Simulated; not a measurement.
**SrTl: stable or not**

It comes from a database structure that was distorted and then relaxed.

All numbers below come from DFT PBE, scalar-relativistic, plane waves, PAW. Cutoff 420 eV, Γ-centred 14×14×14 mesh (2-atom cell), Gaussian smearing of 0.10 eV, no spin polarisation.

```cif
data_structure
_symmetry_space_group_name_H-M 'Pm-3m'
_symmetry_Int_Tables_number 221
_cell_length_a 4.1112
_cell_length_b 4.1112
_cell_length_c 4.1112
_cell_angle_alpha 90.000
_cell_angle_beta 90.000
_cell_angle_gamma 90.000
_cell_volume 69.49
loop_
_atom_site_label
_atom_site_type_symbol
_atom_site_symmetry_multiplicity
_atom_site_Wyckoff_symbol
_atom_site_fract_x
_atom_site_fract_y
_atom_site_fract_z
_atom_site_occupancy
Sr1 Sr 1 a 0.00000 0.00000 0.00000 1
Tl1 Tl 1 b 0.50000 0.50000 0.50000 1
```

Formation energies are uncorrected and refer to the elements' standard structures at the same level.

Task: These tests were run: energy against the elements; phonons on a 2×2×2 q mesh. What do they show?

Result:

```tsv
test	result
energy against the elements	−0.44 eV/atom
phonons on a 2×2×2 q mesh	no imaginary mode on the mesh
```

It fails none of these tests. Competing phases weren't compared here.

These runs have no spin–orbit coupling, which can matter for Tl. The run for the phonons used a 14×14×14 k mesh and Fermi–Dirac smearing of 0.15 eV.

Wall-clock times, where recorded: PBE single point (2 atoms), 1.8 s; PBE cell relaxation (3 runs, 2 atoms), 8 to 72 s each; PBE phonon run, 19 min. They ran on one thread of Arm Neoverse V2. The times give a sense of scale, and aren't a controlled comparison. The hosts were shared with other jobs. The program was a development build.
